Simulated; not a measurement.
Input:

Input:
```yaml
crystal:
  lattice:
    - [4.8146710221, 0.0, 0.0]
    - [0.0, 4.8146710221, 0.0]
    - [0.0, 0.0, 4.8146710221]
  atoms:
    - { symbol: Cs, position: [0.5, 0.5, 0.5] }
    - { symbol: Pb, position: [0.0, 0.0, 0.0] }
    - { symbol: F, position: [0.0, 0.5, 0.0] }
    - { symbol: F, position: [0.5, 0.0, 0.0] }
    - { symbol: F, position: [0.0, 0.0, 0.5] }
kpoints:
  mp_grid: { grid: [6, 6, 6] }
hamiltonian:
  xc: pbesol
  pseudopotentials: { kind: paw }
scf:
  occupations: { method: fixed }
dielectric: {}
```

Output (shortened):

```
Pseudopotential: Cs, paw, valence charge 9
Pseudopotential: Pb, paw, valence charge 14
Pseudopotential: F, paw, valence charge 7
Functional definition: PBEsol
Crystal: 5 atoms, lattice volume = 111.609 Å³
Basis set: ecut = 420 eV, 2109 PW (Γ), exchange–correlation on 72×72×72 points (8 copies of the dense FFT grid, shifted against one another)
Bands: 27, of which v1, the nominal top of the filled ones, is band 22 counted from 1 (21 counted from 0)
Symmetry: 48 space group operations
k-points: 40 of 216 (irreducible under 8 space group operations, time reversal used)
SCF iter   1: F=—  HF=-19746.108079 eV  |F-HF|=—  |Δ(HF+E_count)|=         —  Δρ=1.10e-2  dr2=9.08e-2  ethr=1.77e-3  ⟨swp⟩=4.9  Hψ=4116  notcnv=0  defer=111
preconditioner: auto → Resta (q_TF=auto, 2.336 Å⁻¹)
SCF iter   2: F=—  HF=-19746.086798 eV  |F-HF|=—  |Δ(HF+E_count)|=   2.13e-2  Δρ=3.45e-3  dr2=6.44e-3  ethr=2.06e-4  ⟨swp⟩=2.0  Hψ=2367  notcnv=0  defer=113
SCF iter   3: F=—  HF=-19746.085232 eV  |F-HF|=—  |Δ(HF+E_count)|=   1.57e-3  Δρ=5.87e-4  dr2=3.16e-4  ethr=1.46e-5  ⟨swp⟩=2.1  Hψ=1978  notcnv=0  defer=116
SCF iter   4: F=—  HF=-19746.085342 eV  |F-HF|=—  |Δ(HF+E_count)|=   1.10e-4  Δρ=1.17e-4  dr2=1.39e-5  ethr=7.18e-7  ⟨swp⟩=2.0  Hψ=1845  notcnv=0  defer=115
SCF iter   5: F=—  HF=-19746.085358 eV  |F-HF|=—  |Δ(HF+E_count)|=   1.57e-5  Δρ=1.92e-5  dr2=4.12e-7  ethr=3.16e-8  ⟨swp⟩=2.0  Hψ=1735  notcnv=0  defer=71
SCF iter   6: F=—  HF=-19746.085357 eV  |F-HF|=—  |Δ(HF+E_count)|=   3.59e-7  Δρ=5.27e-6  dr2=4.63e-8  ethr=9.37e-10  ⟨swp⟩=2.0  Hψ=1770  notcnv=0  defer=47
SCF iter   7: F=—  HF=-19746.085357 eV  |F-HF|=—  |Δ(HF+E_count)|=   8.41e-8  Δρ=1.27e-6  dr2=3.28e-9  ethr=1.05e-10  ⟨swp⟩=2.0  Hψ=1764  notcnv=0  defer=47
SCF iter   8: F=-19746.085357 eV  HF=-19746.085357 eV  |F-HF|=5.09e-11  |Δ(HF+E_count)|=   3.73e-9  Δρ=3.05e-7  dr2=8.65e-11  ethr=1.00e-12  ⟨swp⟩=9.1  Hψ=5646  notcnv=0
SCF 1 converged in 8 iterations: F = -19746.085357 eV  dr2 = 8.65e-11
DFPT response loops at Γ: preconditioner auto → none (the input reference at scf.mixing.eps_inf says where Resta's filter doesn't serve); β = 0.50 …
── the response to a field inside a basis, on 8×8×8 k-points: an SCF that follows is theirs, and a resumed run solves both again ──
Crystal: 5 atoms, lattice volume = 111.609 Å³
Bands: 23, of which v1, the nominal top of the filled ones, is band 22 counted from 1 (21 counted from 0)
k-points: 20 of 512
SCF iter   1: F=—  HF=-19746.074379 eV  |F-HF|=—  |Δ(HF+E_count)|=         —  Δρ=4.01e-4  dr2=3.99e-5  ethr=1.00e-1
preconditioner: auto → Resta (q_TF=auto, 2.336 Å⁻¹)
SCF iter   2: F=—  HF=-19746.074369 eV  |F-HF|=—  |Δ(HF+E_count)|=   1.08e-5  Δρ=1.35e-4  dr2=1.34e-5  ethr=9.08e-8
SCF iter   3: F=—  HF=-19746.074367 eV  |F-HF|=—  |Δ(HF+E_count)|=   1.92e-6  Δρ=7.67e-5  dr2=1.57e-6  ethr=3.04e-8
SCF iter   4: F=-19746.074366 eV  HF=-19746.074366 eV  |F-HF|=2.91e-10  |Δ(HF+E_count)|=   3.62e-7  Δρ=3.83e-6  dr2=1.41e-8  ethr=3.57e-9
SCF 1 converged in 4 iterations: F = -19746.074366 eV  dr2 = 1.41e-8
DFPT response loops at Γ: mixed as the last ones told, above
SCF converged after 8 iterations
Free energy (F): -19746.085357 eV
Harris-Foulkes:  -19746.085357 eV  (|F-HF|=5.09e-11)
Internal energy: -19746.085357 eV  (E = F + TS)
E sigma→0 (E₀):  -19746.085357 eV
Fermi energy:    5.516529 eV
--- Per-component energies (eV) ---
  E_band       = -223.259756
  E_kinetic    = 1046.723413
  E_local      = -3601.342945  (includes V_loc(G=0)·N_el)
  E_nonlocal   = 604.813731
  E_hartree    = 1419.363519
  E_xc         = -629.364415
  E_vxc        = -564.964694  (∫ρ·V_xc dr)
  E_paw        = -15815.708967  (= ΣΔE_a)
  E_vpaw       = -547.222145  (= ΣTr[D̂ρ^β])
  E_aug_tail   = 0.006082  (compensation charges beyond the density's cutoff)
  E_ewald      = -2770.909380
  E_core_change = 0.333605  (= ΣΔE_core)
  E_smearing   =  0.000000  (= −TS)
  E_closure    =  0.000000  (closes the sum)
  Σ components = -19746.085357   (vs F -19746.085357, Δ=0.00e0)
  [band-id]    e_kinetic+e_local+e_nonlocal+2·e_hartree+e_vxc+e_vpaw+e_augmentation_tail = -223.259521   (vs E_band -223.259756, Δ=2.35e-4)
--- Band table (eV; the first three rows and the last of 40) ---
  k-point 0: bands = ["-16.9722", "-16.7847", "-16.7847", "-15.5381", "-10.4097", "-10.4097", "-10.4097", "-10.1524", "-10.1524", "-2.4173", "-2.4173", "-2.4173", "-0.4265", "0.2281", "0.2281", "0.2281", "1.8353", "1.8353", "1.8353", "1.9618", "1.9618", …
  k-point 1: bands = ["-16.9509", "-16.7845", "-16.7777", "-15.5436", "-10.4121", "-10.4121", "-10.4096", "-10.2172", "-10.1524", "-2.4674", "-2.3914", "-2.3914", "-1.0549", "0.2241", "0.2241", "1.0271", "1.8099", "1.8221", "1.8221", "1.9420", "1.9420", …
  k-point 2: bands = ["-16.9074", "-16.7839", "-16.7636", "-15.5545", "-10.4167", "-10.4167", "-10.4095", "-10.3470", "-10.1523", "-2.5790", "-2.3378", "-2.3378", "-1.5353", "0.2125", "0.2125", "1.3924", "1.7618", "1.8016", "1.8016", "1.9014", "1.9014", …
  k-point 39: bands = ["-16.7386", "-16.7386", "-16.7386", "-15.5565", "-10.5199", "-10.5199", "-10.4288", "-10.4288", "-10.4288", "-3.5617", "-2.6055", "-2.6055", "-2.6055", "1.7291", "1.7291", "1.7291", "1.8261", "1.8261", "2.1301", "2.1301", "2.1301", …
--- Dielectric response (ions clamped): 3 representative field directions + reference, inside a basis on a mesh of 512 k-points (Σ response iterations 15) ---
  ε∞ (high-frequency dielectric tensor):
        3.080334     0.000000     0.000000
        0.000000     3.080334     0.000000
        0.000000     0.000000     3.080334
  Born effective charges Z* (e; rows j = field, columns β = displacement):
    site 0:
         1.32174    0.00000    0.00000
         0.00000    1.32174    0.00000
         0.00000    0.00000    1.32174
    site 1:
         3.29190    0.00000    0.00000
         0.00000    3.29190    0.00000
         0.00000    0.00000    3.29190
    site 2:
        -0.71888    0.00000    0.00000
         0.00000   -3.17588    0.00000
         0.00000    0.00000   -0.71888
    site 3:
        -3.17588    0.00000    0.00000
         0.00000   -0.71888    0.00000
         0.00000    0.00000   -0.71888
    site 4:
        -0.71888    0.00000    0.00000
         0.00000   -0.71888    0.00000
         0.00000    0.00000   -3.17588
  Z* charge neutrality: 3.418e-3 e pre-enforcement
  solved inside a basis spanned on kpoints, on 8×8×8 k-points, its susceptibility summed on 10×10×10: ε∞ is read to err by 8.3e-3, Z* by 1.7e-2 e (field_mesh …
```

Cost: very roughly 80 core-seconds on shared cores.

Space group Pm-3m (cubic perovskite). The first step of the workflow began from a Materials Project structure, measured or hypothetical; the Crystallography Open Database files this formula in space group No. 221, but the cells were not matched. Its standing as an ambient phase is unchecked. The cell was relaxed with PBEsol under the symmetry of its start; whether a distortion lowers the energy is not shown. Scalar-relativistic: spin–orbit coupling is off unless named, which matters more the heavier the elements.

Potentials: the later of the program's two PAW sets.

The program is a plane-wave DFT code.
